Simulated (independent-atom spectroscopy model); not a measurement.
# Ion backscattering of Sr₂EuCu₃Pb₂O₈

Material: Sr₂EuCu₃Pb₂O₈, density 7.392 g/cm³ (from a DFT-relaxed cell). Simulated ion backscattering from a thin film (Rutherford cross sections with L'Ecuyer screening, mean atomic weights, no energy loss or resonances); ideal resolution, and atoms about as light as the ion give no peak.

Input settings:

```yaml
task: "rbs"
elements: ["Sr", "Eu", "Cu", "Pb", "O"]
counts: [2, 1, 3, 2, 8]
density: 7.392   # g/cm^3
ion: "He"
ion_energy: 2.0   # MeV
scattering_angle: 170   # deg
```

Conditions: 2 MeV ⁴He ions, scattering angle 170°.

```csv
energy (keV),assignment,relative intensity,kinematic factor,cross section (b/sr)
725,O,3.4,0.3625,0.0741
1557,Cu,18.9,0.7785,1.09
1668,Sr,21.6,0.8340,1.88
1801,Eu,29.7,0.9007,5.15
1852,Pb,100.0,0.9262,8.68
```

Question: How do the shares of the listed intensity compare with the atomic fractions?

Answer: Pb: 57.6 % of the intensity, 12.5 % of the atoms; Eu: 17.1 % of the intensity, 6.2 % of the atoms; Sr: 12.5 % of the intensity, 12.5 % of the atoms; Cu: 10.9 % of the intensity, 18.8 % of the atoms; O: 2.0 % of the intensity, 50.0 % of the atoms. The Rutherford cross section grows roughly as Z².
